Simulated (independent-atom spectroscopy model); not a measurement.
Calculated thin-foil intensities (RBEB ionisation, xraylib yields and rates) for an ideal detector. Only a fixed set of main lines is modelled (Kα, Kβ; from Sc Lℓ, Lη, Lα, Lβ1-4,6,15, Lγ1-3; from Gd Mα and Mβ, which are rough), and Siegbahn partners within 80 eV are merged at their weighted mean. Lines under 0.5 % are left out. Conditions: 100 keV beam, spectrum up to 20 keV.

Question: Every element of the compound shows at least one peak. Which elements are present, and in what ratio?

| energy (keV) | relative intensity |
| --- | --- |
| 0.525 | 91.0 |
| 1.041 | 20.6 |
| 2.996 | 100.0 |
| 3.147 | 58.3 |
| 3.313 | 82.0 |
| 3.590 | 9.5 |
| 11.118 | 2.4 |
| 12.809 | 4.1 |
| 12.968 | 35.6 |
| 14.970 | 0.60 |
| 15.619 | 8.2 |
| 15.641 | 1.7 |
| 16.202 | 12.2 |
| 16.426 | 1.5 |
| 18.980 | 2.7 |

In this model the signal per atom, relative to the largest, is 0.303 for the peak at 0.525, 0.411 for the peak at 1.041, 1.00 for the peak at 2.996, 0.547 for the peak at 3.313.

Answer: K₃NaTh₂O₆. Assignments: 0.525 O Kα1,2, 1.041 Na Kα1,2, 2.996 Th Mα1,2, 3.147 Th Mβ, 3.313 K Kα1,2, 3.590 K Kβ1,3, 11.118 Th Lℓ, 12.809 Th Lα2, 12.968 Th Lα1, 14.970 Th Lβ6, 15.619 Th Lβ2,15, 15.641 Th Lβ4, 16.202 Th Lβ1, 16.426 Th Lβ3, 18.980 Th Lγ1. Intensity over signal per atom gives O 91.0/0.303 ≈ 300, Na 20.6/0.411 ≈ 50, Th 100.0/1.00 ≈ 100, K 82.0/0.547 ≈ 150, in the ratio 6 : 1 : 2 : 3.
